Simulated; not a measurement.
ScCuO$_{2}$ (R-3m), relaxed with r²SCAN (plane waves, PAW): a = b = 3.216 Å, c = 17.032 Å, α = β = 90.00°, γ = 120.00°.

* **gap (eV)**: 2.47
* **B₀ by P(V) fit (GPa)**: 143

Task: The same phase is relaxed and computed with HSE06 in the same code. What are the cell and these values now?

Result: a = b = 3.2227 Å, c = 17.0549 Å, α = β = 90.00°, γ = 120.00°.

* **gap (eV)**: 3.63
* **B₀ by P(V) fit (GPa)**: 141

Standing as an ambient phase not checked: ScCuO2, R-3m (Sc on 3b, Cu on 3a, O on 6c). All cells were relaxed under the symmetry of their starts (and spin orders); stability against distortions was not tested throughout. Rows with no word on spin ran without spin polarisation.

Potentials: the later of the program's two PAW sets.

The program is a plane-wave DFT code.
